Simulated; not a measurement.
Starting cell, YPd2Si2 (space group I4/mmm):

```xyz
5
Lattice="-2.0770 2.0770 4.9898 2.0770 -2.0770 4.9898 2.0770 2.0770 -4.9898" Properties=species:S:1:pos:R:3 pbc="T T T"
Y      0.0000     0.0000     0.0000
Si     0.0000     0.0000     6.1554
Si     0.0000     0.0000     3.8241
Pd     0.0000     2.0770     2.4949
Pd     2.0770     0.0000     2.4949
```

In each cell atom 3 (Si, nearest neighbour Si at 2.331 Å; its periodic images, 4.15 Å or more away, move with it) moves by s·(0.707, 0.707, 0.000) (along Cartesian [110]), the rest being held.

Computed with PBE (plane waves to 420 eV, PAW, scalar-relativistic). k mesh 13×13×13 (Γ-centred), Fermi-Dirac smearing 0.05 eV. Energies are smeared free energies. With partly filled bands, energies and forces of such displacements shift with the k mesh and the smearing. YPd2Si2 is run without spin polarisation. YPd2Si2 was relaxed with its symmetry unable to fall. ΔE is measured from the undisplaced structure. The last digit holds for this mesh only.

```
s (Å)   ΔE (meV/cell)
------  -------------
-0.230       withheld
-0.184          125.8
-0.138           70.6
-0.092           31.3
-0.046            7.8
0.000             0.0
0.046             7.8
0.092            31.3
0.138            70.6
0.184           125.8
0.230        withheld
```

### Question
Fit an even polynomial form (powers 2, 4) to the given rows and predict ΔE at s = -0.230.

### Answer
Least squares on the 9 given rows: ΔE = (3694)·s² + (638.0)·s⁴, in meV/cell with s in Å; root-mean-square residual 0.01 meV/cell. At -0.230 the fit gives 197.2 meV/cell; the calculation gives 197.0 meV/cell, so the extrapolation is off by 0.2 (+0.1 %). The quadratic term alone would give 195.4 meV/cell.

(For displaced atoms, the force is minus the slope of the energy, and its curvature is a force constant, which sets phonon frequencies.)
